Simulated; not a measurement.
CsPbF3 (cubic perovskite, Pm-3m) at seven volumes, DFT-PBEsol with PAW potentials, scaled uniformly. One row is withheld.

```tsv
V (Å³/atom)	P (GPa)	gap on the k-mesh (eV)
20.313	5.27	2.15
20.983	3.20	2.32
21.652	1.46	2.48
22.322	0.00	2.62
22.991	?	?
23.661	-2.26	2.86
24.331	-3.12	2.96
```

Problem. Fit the shown pressures and predict the withheld one.

Solution. Third-order Birch–Murnaghan: P = (3/2)B₀(x^(7/2) − x^(5/2))[1 + (3/4)(B′ − 4)(x − 1)] with x = (V₀/V)^(2/3). Least squares on the six rows gives V₀ = 22.322 Å³/atom, B₀ = 44.54 GPa, B′ = 4.80. At V = 22.991, x = 0.9805 and P = -1.23 GPa. The run itself gave -1.23 GPa.

Problem. Do the same for the gap.

Solution. A parabola in y = ln(V/V₀) gives E_g = 2.62 + (4.4)y + (-6)y² eV; at y = 0.0295 that is 2.75 eV. The run gave 2.75 eV.

The first step of the workflow began from a Materials Project structure, measured or hypothetical; the Crystallography Open Database files this formula in space group No. 221, but the cells were not matched. Its standing as an ambient phase is unchecked. The PBEsol relaxation kept the symmetry of its start; its stability against distortions is not shown here. Spin–orbit coupling is left out wherever it is not named.

Potentials: the later of the program's two PAW sets.
